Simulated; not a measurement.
Relaxed polymorphs of TiAl. All values below come from r2SCAN (plane waves to 500 eV, PAW, scalar-relativistic). One row is withheld; estimate it from its structure type and the trend of the others.

| structure | coordination (not given) | E − E(first row) (eV/atom) | V (Å³/atom) |
|---|---|---|---|
| P4/mmm, tP2, AFLOW prototype AB_tP2_123_a_d (L1_0, as in CuAu) | – | 0.00 | 16.06 |
| R-3m, hR2, AFLOW prototype AB_hR2_166_a_b (L1_1, as in CuPt) | – | 0.25 | 16.61 |
| Pnma, oP8 | – | 0.21 | 17.06 |
| P6₃/mmc, hP8 | – | 0.21 | 16.60 |
| P-6m2, hP2 | – | 0.18 | 16.51 |
| P6mm, hP8 | – | 0.52 | 16.86 |
| Fd-3m, cF16, AFLOW prototype AB_cF16_227_a_b (B32, as in NaTl) | – | (withheld) | (withheld) |
| I4₁/amd, tI8 | – | 0.04 | 16.22 |

Problem. Complete the blanks.

Solution. 
- Fd-3m, cF16, AFLOW prototype AB_cF16_227_a_b (B32, as in NaTl), E − E(first row) (eV/atom): 0.38
- Fd-3m, cF16, AFLOW prototype AB_cF16_227_a_b (B32, as in NaTl), V (Å³/atom): 16.00

The withheld cell: Fd-3m, origin choice 1 (No. 227), cF16, AFLOW prototype AB_cF16_227_a_b (B32, as in NaTl); a = b = c = 6.349 Å, α = β = γ = 90.00°; Al 8b (0.500, 0.500, 0.500); Ti 8a (0.000, 0.000, 0.000).

Probably no minimum, since a slightly shaken restart fell lower: Fd-3m, cF16, AFLOW prototype AB_cF16_227_a_b (B32, as in NaTl) (by 0.33 eV/atom, to I4₁/amd). Each run could gain symmetry but not lose that of its start, so entries can be saddle points. From databases, or of a type measured for this composition: P4/mmm, tP2, AFLOW prototype AB_tP2_123_a_d (L1_0, as in CuAu); the others are generated cells (placed on structure types, drawn at random, substituted or restacked) that were not matched to a known phase here. Energies are at zero temperature and pressure, without zero-point motion. Each cell has its own k-point mesh; energy differences are given only to the digits this allows. No spin polarisation in the result. A magnetic state may lie lower.
